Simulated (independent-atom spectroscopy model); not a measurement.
# X-ray reflectivity of Ir / Si

Simulated: specular X-ray reflectivity by Parratt recursion with Névot-Croce roughness and Henke factors; no beam divergence or background; θ is the grazing angle of incidence, not 2θ. Photon energy 8047.8 eV; layers from the top.

```
layer  density (g/cm³)  thickness (nm)  roughness of its top (nm)
   Ir            20.27            2.36                       0.69
   Si             2.33       substrate                       0.79
```

```tsv
θ (°)	log₁₀ R
0.1	-0.02
0.15	-0.03
0.2	-0.05
0.25	-0.18
0.3	-0.29
0.35	-0.40
0.4	-0.50
0.45	-0.61
0.5	-0.72
0.55	-0.82
0.6	-0.93
0.65	-1.05
0.7	-1.16
0.75	-1.28
0.8	-1.40
0.85	-1.52
0.9	-1.65
0.95	-1.78
1	-1.91
1.05	-2.05
1.1	-2.19
1.15	-2.34
1.2	-2.49
1.25	-2.64
1.3	-2.81
1.35	-2.98
1.4	-3.15
1.45	-3.34
1.5	-3.53
1.55	-3.73
1.6	-3.95
1.65	-4.17
1.7	-4.40
1.75	-4.63
1.8	-4.86
1.85	-5.08
1.9	-5.27
1.95	-5.41
2	-5.50
2.05	-5.56
2.1	-5.60
2.15	-5.64
2.2	-5.69
2.25	-5.75
2.3	-5.82
2.35	-5.89
2.4	-5.98
2.45	-6.08
2.5	-6.18
2.55	-6.29
2.6	-6.41
2.65	-6.54
2.7	-6.68
2.75	-6.82
2.8	-6.97
2.85	-7.12
2.9	-7.28
2.95	-7.44
3	-7.61
3.05	-7.79
```

The reflectivity stays below one half from 0.35° on. Away from its ends the grid shows no minima deeper than 0.02 in log₁₀ R, and log₁₀ R is -7.8 at 3.05°.
